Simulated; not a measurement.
An input:

Input:
```yaml
crystal:
  lattice:
    - [0.0, 2.7528124252, 2.7528124252]
    - [2.7528124252, 0.0, 2.7528124252]
    - [2.7528124252, 2.7528124252, 0.0]
  atoms:
    - { symbol: Ga, position: [0.0, 0.0, 0.0] }
    - { symbol: P, position: [0.25, 0.25, 0.25] }
kpoints:
  mp_grid: { grid: [9, 9, 9] }
basis: { xc_grid: 2 }
hamiltonian:
  xc: pbe
  pseudopotentials: { paw: { folder: ./paw }, kind: paw }
scf:
  occupations: { method: gaussian, width: 0.01 }
relax:
  f_tol: 0.01
  max_steps: 60
  cell: { stress_tol: 0.008 }
output: { eigenvalues: true }
```

Task: How many symmetry operations and irreducible k-points will the run report?

Result: 24 operations, 35 of 729 k-points.

Task: With a cutoff of 420 eV, how many plane waves at Γ?

Result: 869.

It took very roughly 9 core-seconds on shared server cores.

Space group F-43m (zinc blende). Symmetry was held in the PBE relaxation.

Potentials: the earlier of the program's two PAW sets.

The program is a plane-wave DFT code.
